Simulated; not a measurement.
ZrSiO, in the lowest among the structures calculated here: P4/nmm, origin choice 1 (No. 129), tP6; a = b = 3.3126 Å, c = 7.3228 Å, α = β = γ = 90.00°; Zr 2c (0.500, 0.000, 0.309); Si 2a (0.000, 0.000, 0.000); O 2c (0.000, 0.500, 0.390). Level of theory: PBE (plane waves to 420 eV, PAW, scalar-relativistic). Element references, the lowest calculated here: Zr (P6₃/mmc), Si (Fd-3m), O (C2/m, ferromagnetic, forced by one molecule a cell; α-O2 is antiferromagnetic); gases are represented by their molecular solids.

**Question.** What is the computed formation energy of this P4/nmm form of ZrSiO from the elements (PBE)?

**Answer.** -1.78 eV/atom.

Static energies, no anion corrections, no zero-point energy. Values are rounded to 0.01 eV/atom. The compounds carry no spin polarisation. No Hubbard U is applied.
